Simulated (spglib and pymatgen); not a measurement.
Film: SrTe, Fm-3m (No. 225), a = b = c = 6.7117 Å, α = β = γ = 90.00°.

Substrate: Pt, Fm-3m (No. 225), a = b = c = 3.9432 Å, α = β = γ = 90.00°; face (110).

**Question.** How well do low-index faces of SrTe match Pt (110)? Give a small common cell within about 3 % in length and 1 % in angle.

**Answer.** One answer among several that fit: lattice matching after Zur and McGill, cells up to 250 Å², about 3 % in length and 1 % in angle, strain as put on the film; geometry alone, chemistry at the interface ignored.

```tsv
film face	film meshes	substrate meshes	area (Å²)	side 1 (Å)	side 2 (Å)	angle (°)	strain 1 (%)	strain 2 (%)
(001)	7	15	164.9	4.83	34.15	90.0	+1.8	+2.8
(110)	1	3	33.0	4.83	6.83	90.0	+1.8	+1.8
(111)	10	18	197.9	4.83	40.98	90.0	+1.8	-0.3
(211)	3	15	164.9	4.83	34.15	90.0	+1.8	-2.1
```

Pt: The structure is the DFT-relaxed one (GGA, GGA+U or r2SCAN) of Materials Project entry mp-126.

Structure: Materials Project mp-1958, relaxed with DFT. Analysis: spglib and pymatgen, 0.01 Å.
